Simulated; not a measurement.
## SiC: forces and stress

System: SiC in a typed cell, space group Pmn2_1, 4 atoms, 10.50 Å³ an atom.

```xyz
4
Lattice="0.0000 4.3800 4.3800 2.1900 0.0000 2.1900 2.1900 0.0000 -2.1900" Properties=species:S:1:pos:R:3 pbc="T T T"
Si   -0.0059    0.0000   -0.0059
C     1.1162    1.0950    1.1162
Si    0.0059    2.1900    2.1959
C     1.0738    3.2850    3.2638
```

Method: PBE, scalar-relativistic, point nuclei, basis target 0.25 meV an atom; all-electron full-potential LAPW. Sampling: 3×6×6 Γ-centred k-points, fixed occupations. No spin polarisation. The k mesh is on the coarse side. Atoms are numbered as listed.

Problem. Predict forces, stress and pressure.

Solution. 
| atom | Fx (eV/Å) | Fy (eV/Å) | Fz (eV/Å) |
| --- | --- | --- | --- |
| Si1 | 0.336 | -0.045 | 0.336 |
| C2 | -0.511 | 0.045 | -0.511 |
| Si3 | -0.336 | -0.045 | -0.336 |
| C4 | 0.511 | 0.045 | 0.511 |

Pressure 0.23 GPa; stress xx yy zz yz xz xy (GPa, compression positive): 0.16 0.37 0.16 0.00 0.17 0.00.

The PBE single point behind this (4 atoms in its input) took 18 s of wall time on one thread (processor not recorded). Launch command: `dft run in.yaml --backend cpu --pin off --plain --threads 1 --events-out e.ndjson --runs-dir o`. The host was shared, and the program was a development build.
